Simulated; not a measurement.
Cr2SiC in space group Cmcm (No. 63; Cr on 8f, Si on 4c, C on 4a), r²SCAN (plane waves, PAW), all energies at zero smearing, with the estimated change up to a 700 eV cutoff added, with one set of potentials and settings (totals compare only within such a set). Cell of 16 atoms (8 Cr, 4 Si, 4 C): -30626.015 eV.

| element | reference phase | E (eV/atom) |
|---|---|---|
| Cr | Im-3m, 2 atoms in the cell, spin-polarised | -3382.7158 |
| Si | Fd-3m, 2 atoms in the cell | -639.0667 |
| C | P6_3/mmc, 4 atoms in the cell | -251.6711 |

Formation energy per atom, worked out: (-30626.015 − 8×(-3382.7158) − 4×(-639.0667) − 4×(-251.6711))/16 = -0.084 eV/atom (-8 kJ per mol of atoms), at 0 K, without zero-point energy or fitted corrections.

The first step of the workflow began from a Materials Project structure, measured or hypothetical; the Crystallography Open Database copy checked does not list it. Its standing as an ambient phase is unchecked. The cell lies within 0.15 Å of space group P6_3/mmc, so the lower symmetry may be a remainder of the relaxation or due to the spin order. The cell was relaxed with r²SCAN under the symmetry of its start, as lowered by the spin order; whether a distortion lowers the energy is not shown. Spin order of the final state: antiferromagnetic, chosen from 5 collinear starts compared on coarse meshes (ties went to the first, and starts can fall back to one state), not a proven ground state. Other orbital occupations within this spin state were not tried. The references are the lowest solids computed at this level, not always the standard phases.

Potentials: the later of the program's two PAW sets.
